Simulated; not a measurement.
**Ag: stiffness from a series of strains**

```yaml
crystal:
  lattice:
    - [2.88620, 0.00000, 0.00000]
    - [-1.44310, 2.49952, 0.00000]
    - [0.00000, 0.00000, 10.00000]
  atoms:
    - { symbol: Ag, position: [0.33333, 0.66667, 0.25000] }
    - { symbol: Ag, position: [0.66667, 0.33333, 0.75000] }
    - { symbol: Ag, position: [0.00000, 0.00000, 0.00000] }
    - { symbol: Ag, position: [0.00000, 0.00000, 0.50000] }
```

Atoms are numbered in the order listed.

The cell comes from COD entry 1509194, which wasn't checked; take it as a given geometry.

Computed with DFT, LDA, all-electron LAPW, scalar-relativistic.

Settings: a Γ-centred 14×14×4 k mesh, Fermi–Dirac smearing of 0.08 eV, basis error target 0.5 meV/atom, no spin polarisation.

The strain is applied along the Cartesian axes of the cell as listed (the other components stay zero). Fractional coordinates are held (clamped ions).

σ is the change of stress from the unstrained cell, whose pressure is -11.22 GPa (positive in compression); in σ tension is positive, so slopes are stress–strain coefficients at that pressure. In a metal the k mesh adds noise.

Only quantities that a quadratic follows smoothly over the whole series are listed; rougher ones are left out.

```csv
εxx = εyy,σzz (GPa),σxx (GPa)
-0.0300,-2.55,-7.24
-0.0200,-1.63,-4.41
0.0000,0.00,0.00
0.0100,0.72,1.67
0.0200,1.38,3.05
0.0300,1.94,4.19
```

Task: Fit the series and read off the stiffness at zero strain.

Result: Least-squares fits y = p0 + p1 x + p2 x² to the rows give σzz (GPa): p1 = 75, p2 = -340; σxx (GPa): p1 = 189, p2 = -1700. So C13 + C23 = 75 GPa and C11 + C12 = 189 GPa, for these axes.

Task: One run, at εxx = εyy = -0.0100, is withheld. Predict its row.

Result: The fits give -0.78, -2.08; the run gave -0.78, -2.01.

Run times: 7 timed runs behind this (inputs of 4 atoms) took 71 s to 2.3 min of wall time each (median 87 s), on one thread of Arm Neoverse V1 or Arm Neoverse V2. Launch command: `dft run input.yaml --threads 1 --pin off --max-ram 6144MiB --backend cpu --events-out ev --progress --plain --runs-dir out`. The hosts were shared, so the times are rough. The program was a development build.
